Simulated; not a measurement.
Input:

CaSi$_{3}$Ir:
```xyz
5
Lattice="-2.1078 2.1078 4.9502 2.1078 -2.1078 4.9502 2.1078 2.1078 -4.9502" Properties=species:S:1:pos:R:3 pbc="T T T"
Ca     0.0000     0.0000     9.8996
Si     0.0000     0.0000     4.0447
Si     2.1078     0.0000     2.5667
Si     0.0000     2.1078     2.5667
Ir     0.0000     0.0000     6.4069
```

This is the PBE-relaxed structure.

Question: All from PBE in a plane-wave PAW code, unless another level is named. Predict the electronic character.

Answer: metallic (no gap).

Question: What about the formation energy from the elements (no fitted shifts)?

Answer: -628 meV/atom.

Question: And the density of states at the Fermi level?

Answer: 0.38 states/eV per atom (mean over ±0.08 eV).

Space group I4mm. The first step of the workflow began from a Materials Project structure, measured or hypothetical; the Crystallography Open Database copy checked does not list it. Its standing as an ambient phase is unchecked. The PBE relaxation kept the symmetry of its start; whether a distortion lowers the energy is not shown. No spin polarisation was allowed. The references are the lowest solids computed at this level, not always the standard phases. Spin–orbit coupling is left out wherever it is not named.

Potentials: the later of the program's two PAW sets.
